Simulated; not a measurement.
Relaxed structures of Sn for which phonons were computed (DFPT at Γ and, for small cells, zone-boundary points). Level of theory: PBEsol (plane waves to 420 eV, PAW, scalar-relativistic).

```csv
structure,"E − E(I4₁/amd, tI4, AFLOW prototype A_tI4_141_a (A5, as in Sn)) (eV/atom)",V (Å³/atom)
"Pm-3m, cP1, AFLOW prototype A_cP1_221_a (A_h)",0.05,27.85
"Fmmm, oF8",0.05,26.99
"P6₃/mmc, hP4, AFLOW prototype A_hP4_194_ac (A3', as in La)",0.03,26.38
"P6/mmm, hP3",0.04,26.45
```

### Question
Which of them are dynamically unstable at the sampled points?

### Answer
- Pm-3m, cP1, AFLOW prototype A_cP1_221_a (A_h): weakly unstable, which may be the coarse k-mesh's doing, lowest mode about 25i cm⁻¹
- Fmmm, oF8: weakly unstable, which may be the coarse k-mesh's doing, lowest mode about 35i cm⁻¹
- P6₃/mmc, hP4, AFLOW prototype A_hP4_194_ac (A3', as in La): nothing beyond 15i cm⁻¹, though the softest mode is slightly imaginary
- P6/mmm, hP3: weakly unstable, which may be the coarse k-mesh's doing, lowest mode about 35i cm⁻¹

The lowest structure calculated, I4₁/amd, tI4, AFLOW prototype A_tI4_141_a (A5, as in Sn), is not among these; it lies 0.03 eV/atom below the lowest of them. Probably no minimum, since a slightly shaken restart fell lower: Fmmm, oF8 (by 0.04 eV/atom, to the one-atom simple hexagonal cell, also P6/mmm but not the hP3 structure in the table). 3 runs with a doubtful electronic state, a coarser numerical grid, an end not at rest or a source that can't be used are left out. Each run could gain symmetry but not lose that of its start, so entries can be saddle points. The four in the table are generated cells (placed on structure types, drawn at random, substituted or restacked) that were not matched to a known phase here. Energies are at zero temperature and pressure, without zero-point motion. No spin polarisation in the result.
